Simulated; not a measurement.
Data:

Mo$_{2}$N:
```cif
data_Mo8N4
_chemical_formula_sum 'Mo8 N4'
_space_group_name_H-M_alt 'I41/amd :1'
_space_group_IT_number 141
_space_group_name_Hall 'I 4bw 2bw -1bw'
_cell_length_a 4.25387
_cell_length_b 4.25387
_cell_length_c 8.02512
_cell_angle_alpha 90.000
_cell_angle_beta 90.000
_cell_angle_gamma 90.000
loop_
_atom_site_label
_atom_site_type_symbol
_atom_site_symmetry_multiplicity
_atom_site_Wyckoff_symbol
_atom_site_fract_x
_atom_site_fract_y
_atom_site_fract_z
_atom_site_occupancy
Mo1 Mo 8 e 0.00000 0.00000 0.23910 1
N1 N 4 b 0.00000 0.00000 0.50000 1
```
(The calculation used a cell of 6 atoms; values per cell refer to that cell.)

This is the PBE-relaxed structure.

**Question.** All from PBE in a plane-wave PAW code, unless another level is named. Give the electronic character.

**Answer.** metallic (no gap).

**Question.** Next, the formation energy from the elements (no fitted shifts)?

**Answer.** -0.26 eV/atom.

**Question.** And the density of states at the Fermi level?

**Answer.** 0.81 states/eV per atom (mean over ±0.08 eV).

**Question.** Next, the gap with spin–orbit coupling?

**Answer.** none (metallic).

Space group I4_1/amd (anti-anatase). The workflow started from a Materials Project entry (that database holds measured and hypothetical structures alike); the Crystallography Open Database files this formula in space group No. 141, but the cells were not matched. Its standing as an ambient phase is unchecked. Symmetry was held in the PBE relaxation. At this level the phase is dynamically unstable (imaginary phonons). The run is not spin-polarised. The references are the lowest solids computed at this level, not always the standard phases (solids in place of the gases). Scalar-relativistic: spin–orbit coupling is off unless named, which matters more the heavier the elements.

Potentials: the later of the program's two PAW sets.
